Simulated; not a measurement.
According to PBE (plane waves, PAW), TiSi2 in the orthorhombic phase (Cmcm; Ti on 4c, Si on 4c, Si on 4c) relaxes to a = 3.546 Å, b = 13.565 Å, c = 3.579 Å. Its formation energy from the elements is -0.56 eV/atom, with no fitted shifts.

Electronic character: metallic (no gap).

The cell was relaxed with PBE under the symmetry of its start. No spin polarisation was allowed. The references are the lowest solids computed at this level, not always the standard phases.

Potentials: the later of the program's two PAW sets.
